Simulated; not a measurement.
## K₂SnO₂ (Imm2) at 2 levels of theory

One geometry, relaxed with PBE; plane waves with PAW potentials, scalar-relativistic. No spin polarisation. Gaps are the least over mesh and band path; pressure is positive in compression.

```cif
data_structure
_symmetry_space_group_name_H-M 'Imm2'
_symmetry_Int_Tables_number 44
_cell_length_a 3.2135
_cell_length_b 10.8767
_cell_length_c 5.9791
_cell_angle_alpha 90.000
_cell_angle_beta 90.000
_cell_angle_gamma 90.000
_cell_volume 208.98
loop_
_atom_site_label
_atom_site_type_symbol
_atom_site_symmetry_multiplicity
_atom_site_Wyckoff_symbol
_atom_site_fract_x
_atom_site_fract_y
_atom_site_fract_z
_atom_site_occupancy
K1 K 4 d 0.00000 0.32099 0.04352 1
Sn1 Sn 2 a 0.00000 0.00000 0.09975 1
O1 O 4 d 0.00000 0.37340 0.47660 1
```

```
level  cutoff (eV)    k mesh  gap (eV)  pressure (GPa)
  PBE          420  10×10×10      1.89             0.0
```

Q: What comes out on the same cell with r2SCAN?

A:
```csv
level,cutoff (eV),k mesh,gap (eV),pressure (GPa)
r2SCAN,500,10×10×10,2.22,-2.4
```

The structure comes from a proposed guess; another structure or a mixture of phases may lie lower.

Wall times with 5 atoms in the input, where recorded: PBE cell relaxation (2 runs), 61 s to 4 min each; PBE single point, 4.2 min; r2SCAN single point, 6.8 min. They ran on one thread of Arm Neoverse V2. This isn't a like-for-like benchmark. The hosts were shared, so the times are rough. The program was a development build.
